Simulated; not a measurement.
BeSiAs2:
```xyz
8
Lattice="-2.6671 2.6671 5.3231 2.6671 -2.6671 5.3231 2.6671 2.6671 -5.3231" Properties=species:S:1:pos:R:3 pbc="T T T"
Be     2.6671     0.0000     2.6615
Be     0.0000     0.0000     5.3231
Si     0.0000     2.6671     2.6615
Si     0.0000     0.0000     0.0000
As     3.9103     1.3335     1.3308
As     1.3335     1.4238    -1.3308
As    -1.2433     1.3335     6.6538
As     1.3335     1.2433     3.9923
```

Relaxed with r²SCAN.

Question: Give the Bader charges and volumes of the independent atoms, from the unnamed program at the r²SCAN level (PAW).

Answer: 

| atom | Bader charge (e) | Bader volume (Å³) |
|---|---|---|
| Be1 | +1.57 | 2.6 |
| Si3 | +1.34 | 13.1 |
| As5 | -1.45 | 30.0 |

Space group I-42d (chalcopyrite). The first step of the workflow began from a Materials Project structure, measured or hypothetical; the Crystallography Open Database copy checked does not list it. Its standing as an ambient phase is unchecked. The cell was relaxed with r²SCAN under the symmetry of its start; its stability against distortions is not shown here.

Potentials: the later of the program's two PAW sets.
